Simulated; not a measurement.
The relaxed structure here is a generated cell of Pb: the first start was made by placing the elements on the sites of a structure type, and the end was not matched to a known phase here, so it may be hypothetical. Known forms of Pb include space group No. 225.

The end point of a relaxation of Pb. Space group Im-3m (No. 229), bcc (W type). Method: r2SCAN (plane waves to 500 eV, PAW, scalar-relativistic).

```cif
data_Pb2
_chemical_formula_sum 'Pb2'
_space_group_name_H-M_alt 'Im-3m'
_space_group_IT_number 229
_space_group_name_Hall '-I 4 2 3'
_cell_length_a 3.96266
_cell_length_b 3.96266
_cell_length_c 3.96266
_cell_angle_alpha 90.000
_cell_angle_beta 90.000
_cell_angle_gamma 90.000
loop_
_atom_site_label
_atom_site_type_symbol
_atom_site_symmetry_multiplicity
_atom_site_Wyckoff_symbol
_atom_site_fract_x
_atom_site_fract_y
_atom_site_fract_z
_atom_site_occupancy
Pb1 Pb 2 a 0.00000 0.00000 0.00000 1
```
(The calculation used a cell of 1 atom; values per cell refer to that cell.)

```yaml
volume_per_atom: 31.11 Å³
density: 11.06 g/cm³
band_gap: zero (metallic)
Density of states at the Fermi level: about 0.57 states/eV/atom (0.05 eV Fermi–Dirac broadening, 17×17×17 k-mesh)
shortest_distances: Pb–Pb 3.43 Å
k-mesh: 17×17×17
```

No spin polarisation in the result.

The run could not lose the symmetry of its start, so the end can be a saddle point.
